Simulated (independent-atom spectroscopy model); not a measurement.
Simulated without chemical shifts from Dirac-Slater cross sections, dipole angular factors and TPP-2M paths; analyser transmission is flat. The TPP-2M gap parameter is set to 0, which shortens the paths if the solid is an insulator. Listed are full shells bound by more than 14 eV, with kinetic energy above 150 eV and area above 1 % of the strongest (a doublet is listed only if both partners pass the cuts on binding and kinetic energy, and then whole if its stronger partner passes 1 %); Auger lines and the 2s levels of N, O and F are left out, and shallow levels are bands in real solids. Conditions: photon energy 1486.7 eV, 54.7° between source and analyser; density 6.712 g/cm³.

Question: Which composition gives this spectrum?

| binding energy (eV) | relative intensity |
| --- | --- |
| 16.8 | 3.1 |
| 16.9 | 3.0 |
| 17.7 | 2.1 |
| 19.3 | 1.5 |
| 34.3 | 1.6 |
| 73.5 | 5.3 |
| 102.5 | 24.5 |
| 105.3 | 17.0 |
| 122.9 | 1.6 |
| 196.0 | 17.5 |
| 205.8 | 8.4 |
| 274.7 | 6.9 |
| 443.9 | 22.5 |
| 451.4 | 15.5 |
| 665.3 | 13.0 |
| 703.2 | 6.2 |
| 827.2 | 4.0 |
| 836.0 | 100.0 |
| 853.0 | 67.9 |
| 1128.0 | 29.8 |
| 1209.0 | 11.5 |

In this model the signal per atom, relative to the largest, is 1.00 for the peak at 836.0, 0.676 for the peak at 443.9.

A. La₃In
B. LaIn
C. La₂In
D. LaIn₃

Answer: A. Assignments: 16.8 La 5p3/2, 16.9 In 4d5/2, 17.7 In 4d3/2, 19.3 La 5p1/2, 34.3 La 5s, 73.5 In 4p, 102.5 La 4d5/2, 105.3 La 4d3/2, 122.9 In 4s, 196.0 La 4p3/2, 205.8 La 4p1/2, 274.7 La 4s, 443.9 In 3d5/2, 451.4 In 3d3/2, 665.3 In 3p3/2, 703.2 In 3p1/2, 827.2 In 3s, 836.0 La 3d5/2, 853.0 La 3d3/2, 1128.0 La 3p3/2, 1209.0 La 3p1/2. Intensity over signal per atom gives La 100.0/1.00 ≈ 100, In 22.5/0.676 ≈ 33, in the ratio 3 : 1.
